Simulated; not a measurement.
The relaxed structure here is a generated cell of Sb: the first start was made by placing the elements on the sites of a structure type, and the end was not matched to a known phase here, so it may be hypothetical. Known forms of Sb include space group No. 166.

A relaxed structure of Sb. Space group Pm-3n (No. 223). Calculation: PBE (plane waves to 420 eV, PAW, scalar-relativistic).

```cif
data_Sb8
_chemical_formula_sum 'Sb8'
_space_group_name_H-M_alt 'Pm-3n'
_space_group_IT_number 223
_space_group_name_Hall '-P 4n 2 3'
_cell_length_a 6.07527
_cell_length_b 6.07527
_cell_length_c 6.07527
_cell_angle_alpha 90.000
_cell_angle_beta 90.000
_cell_angle_gamma 90.000
loop_
_atom_site_label
_atom_site_type_symbol
_atom_site_symmetry_multiplicity
_atom_site_Wyckoff_symbol
_atom_site_fract_x
_atom_site_fract_y
_atom_site_fract_z
_atom_site_occupancy
Sb1 Sb 6 c 0.00000 0.50000 0.25000 1
Sb2 Sb 2 a 0.00000 0.00000 0.00000 1
```

For Sb, the volume per atom comes out as 28.03 Å³ and the density is 7.21 g/cm³. The band gap comes out as zero (metallic), the density of states at the Fermi level comes out as about 0.75 states/eV/atom (0.05 eV Fermi–Dirac broadening, 8×8×8 k-mesh) and the shortest distances is Sb–Sb 3.04 Å. The k-mesh is 8×8×8.

No spin polarisation in the result.

The run could not lose the symmetry of its start: the end is stationary, and may be a saddle point rather than a minimum.

All atoms sit on sites fixed by symmetry, so only the cell could relax.
